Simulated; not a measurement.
GaN:
```
CELL_PARAMETERS angstrom
      3.15410     0.00000     0.00000
     -1.57705     2.73153     0.00000
      0.00000     0.00000     7.59892
ATOMIC_POSITIONS crystal
  Ga 0.66667 0.33333 0.25000
  Ga 0.33333 0.66667 0.75000
  N  0.00000 0.00000 0.75000
  N  0.00000 0.00000 0.25000
```

Cartesian axes are those of the cell as given.

Problem. Give the high-frequency dielectric tensor and the Born effective charge tensors of the independent atoms from DFPT, LDA (plane waves, PAW).

Solution. 
ε∞:
```
5.44  0.00  0.00
0.00  5.44  0.00
0.00  0.00  3.06
```
Z* of atom 1 (Ga), rows: field, columns: displacement, in e:
```
3.05  0.00  0.00
0.00  3.05  0.00
0.00  0.00  0.90
```
Z* of atom 3 (N), rows: field, columns: displacement, in e:
```
-3.05   0.00   0.00
 0.00  -3.05   0.00
 0.00   0.00  -0.90
```

Space group P6_3/mmc. The first step of the workflow began from a Materials Project structure, measured or hypothetical; the Crystallography Open Database copy checked does not list it. It is not the phase usual at ambient conditions (space group No. 186, 216). The LDA relaxation kept the symmetry of its start; phonons show weakly imaginary modes. A crystal of weakly bound layers computed without a dispersion correction: the cell and the soft elastic constants depend strongly on that. Scalar-relativistic: spin–orbit coupling is off unless named, which matters more the heavier the elements.

Potentials: the earlier of the program's two PAW sets. The files were generated under PBE; for other functionals the program regenerates the frozen cores, and for LDA and PBEsol the local potential too.
